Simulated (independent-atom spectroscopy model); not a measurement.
Calculated thin-foil intensities (RBEB ionisation, xraylib yields and rates) for an ideal detector. Only a fixed set of main lines is modelled (Kα, Kβ; from Sc Lℓ, Lη, Lα, Lβ1-4,6,15, Lγ1-3; from Gd Mα and Mβ, which are rough), and Siegbahn partners within 80 eV are merged at their weighted mean. Lines under 0.5 % are left out. Conditions: 120 keV beam, spectrum up to 20 keV.

Question: Which composition gives this spectrum?

```tsv
energy (keV)	relative intensity
0.615	8.5
0.628	2.3
0.705	79.8
0.718	22.8
0.792	4.5
1.740	90.2
1.836	2.5
4.289	1.8
4.730	0.57
4.838	46.9
5.263	20.7
5.276	3.1
5.363	4.8
5.613	7.6
6.054	3.4
6.335	1.8
6.400	100.0
7.058	13.4
```

In this model the signal per atom, relative to the largest, is 1.00 for the peak at 6.400, 0.902 for the peak at 1.740, 0.939 for the peak at 4.838.

A. CeFeSi
B. CeFe₉Si₄
C. CeFe₂Si₂
D. CeFeSi₂

Answer: C. Assignments: 0.615 Fe Lℓ, 0.628 Fe Lη, 0.705 Fe Lα1,2, 0.718 Fe Lβ1, 0.792 Fe Lβ3,4, 1.740 Si Kα1,2, 1.836 Si Kβ1,3, 4.289 Ce Lℓ, 4.730 Ce Lη, 4.838 Ce Lα1,2, 5.263 Ce Lβ1, 5.276 Ce Lβ4, 5.363 Ce Lβ3, 5.613 Ce Lβ2,15, 6.054 Ce Lγ1, 6.335 Ce Lγ2,3, 6.400 Fe Kα1,2, 7.058 Fe Kβ1,3. Intensity over signal per atom gives Fe 100.0/1.00 ≈ 100, Si 90.2/0.902 ≈ 100, Ce 46.9/0.939 ≈ 50, in the ratio 2 : 2 : 1.
